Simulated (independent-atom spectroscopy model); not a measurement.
# X-ray fluorescence of EuSi₂Ni₂

Material: EuSi₂Ni₂, density 6.909 g/cm³ (from a DFT-relaxed cell). Calculated with the Sherman equation for a thick sample under monochromatic light: primary fluorescence only, ideal detector. Only a fixed set of main lines is modelled (Kα, Kβ; from Sc Lℓ, Lη, Lα, Lβ1-4,6,15, Lγ1-3; from Gd Mα and Mβ, which are rough), and Siegbahn partners within 80 eV are merged at their weighted mean. Lines under 1 keV or 0.3 % are left out.

Conditions: 20.216 keV photons, incidence 60°, take-off 40° from the surface.

```tsv
energy (keV)	assignment	relative intensity	depth (μm)
5.177	Eu Lℓ	0.87	3.4
5.817	Eu Lη	0.47	4.5
5.843	Eu Lα1,2	28.2	4.6
6.438	Eu Lβ4	4.3	5.7
6.457	Eu Lβ1	21.9	5.7
6.571	Eu Lβ3	6.4	6.0
6.617	Eu Lβ6	0.36	6.1
6.844	Eu Lβ2,15	6.8	6.5
7.472	Ni Kα1,2	100.0	4.2
7.484	Eu Lγ1	2.8	4.2
7.784	Eu Lγ2,3	1.6	3.7
8.265	Ni Kβ1,3	12.1	3.8
```

The depth is the 1/e sampling depth of each line in this geometry.

Problem. How do the shares of the listed intensity compare with the atomic fractions?

Solution. Ni: 60.3 % of the intensity, 40.0 % of the atoms; Eu: 39.7 % of the intensity, 20.0 % of the atoms. Excitation, fluorescence yield and absorption in the matrix differ from line to line. No peak is listed for Si (not excited, outside the range or under the cut).
